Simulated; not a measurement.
# Structure search for MgCdSe

These are results of an electronic-structure code, DFT PBE, scalar-relativistic, plane waves, PAW, not measurements. Settings: cutoff 420 eV, Γ-centred meshes spaced at most about 0.3 Å⁻¹, and about 0.25 Å⁻¹ or finer for metals (2π included), Gaussian smearing. No spin polarisation.

Energies over the elements count from the elements' standard structures at the same level, with no fitted energy shifts.

Temperature and zero-point effects are left out. Larger cells and other orderings weren't all tried, so the list isn't exhaustive. Kohn–Sham gaps at this level usually fall short of measured ones. The reference form of Se is held partly by dispersion forces, which this level lacks.

Invented guesses were relaxed alike, and ends that match in structure were merged. ΔE counts from the first row. Coordination counts Se atoms around Cd and Mg (those within 1.25 times the shortest such distance or 1.15 times the sum of covalent radii, 1.27 where that leaves under three; the shortest distance is added where it exceeds 1.18 times the sum of covalent radii). The ends were matched against large subsets of the Crystallography Open Database and the Materials Project, so a missing match doesn't prove that a structure is unreported.

```csv
#,reached from,type and space group,atoms,Å³/atom,coordination,ΔE (meV/atom),gap on mesh (eV),in databases
1,random cell,P4/mmm (No. 123),3,29.6,"Mg 4, Cd 8 from 4.2 Å",0,0.17,no match
2,TmCuSn type (P6_3/mmc),P6_3/mmc (No. 194),6,22.9,"Mg 6 from 3.3 Å, Cd 5",279,0.00,no match
3,DyAlGa type (P-6m2),P-6m2 (No. 187),3,24.0,"Mg 6 from 3.3 Å, Cd 3",360,0.00,no match
4,random cell,P4/mmm (No. 123),3,30.2,"Mg 8 from 4.0 Å, Cd 4",528,0.00,no match
```

The lowest: Space group P4/mmm (No. 123), tetragonal, a = 3.711 Å, c = 6.451 Å. Mg is surrounded by 4 Se at 2.62 Å, 2 Cd at 3.23 Å and 4 Mg at 3.71 Å; Cd is surrounded by 2 Mg at 3.23 Å, 4 Cd at 3.71 Å and 8 Se at 4.16 Å; Se is surrounded by 4 Mg at 2.62 Å, 4 Se at 3.71 Å and 8 Cd at 4.16 Å. Its energy over the elements is −0.471 eV/atom. A negative formation energy is needed for stability but isn't enough: competing phases decide. An observed structure of this formula, if there is one, may be missing.

Space group P4/mmm (No. 123). a = 3.711 Å, b = 3.711 Å, c = 6.451 Å, α = 90.00°, β = 90.00°, γ = 90.00°
```json
{"atom": "Mg", "site": "1a", "symmetry": "4/mmm", "x": "0.0000", "y": "0.0000", "z": "0.0000"}
{"atom": "Cd", "site": "1b", "symmetry": "4/mmm", "x": "0.0000", "y": "0.0000", "z": "0.5000"}
{"atom": "Se", "site": "1c", "symmetry": "4/mmm", "x": "0.5000", "y": "0.5000", "z": "0.0000"}
```

The second: Space group P6_3/mmc (No. 194), hexagonal, a = 5.076 Å, c = 6.149 Å. Mg has 2 Mg at 3.07 Å, 6 Cd at 3.31 Å and 6 Se at 3.31 Å; Cd is surrounded by 5 Se at 2.93–3.07 Å and 6 Mg at 3.31 Å; around Se lie 5 Cd at 2.93–3.07 Å and 6 Mg at 3.31 Å. Counting Se atoms around Cd and Mg, the first has Mg 4, Cd 8 from 4.2 Å and the second has Mg 6 from 3.3 Å, Cd 5. Cells relaxed within their symmetry can be saddle points.

```yaml
crystal:
  lattice:
    - [5.07623, 0.00000, 0.00000]
    - [-2.53812, 4.39615, 0.00000]
    - [0.00000, 0.00000, 6.14858]
  atoms:
    - { symbol: Mg, position: [0.00000, 0.00000, 0.00000] }
    - { symbol: Mg, position: [0.00000, 0.00000, 0.50000] }
    - { symbol: Cd, position: [0.66667, 0.33333, 0.75000] }
    - { symbol: Cd, position: [0.33333, 0.66667, 0.25000] }
    - { symbol: Se, position: [0.66667, 0.33333, 0.25000] }
    - { symbol: Se, position: [0.33333, 0.66667, 0.75000] }
```

Some candidate types were left out of the draw beforehand, so a known form may be missing.
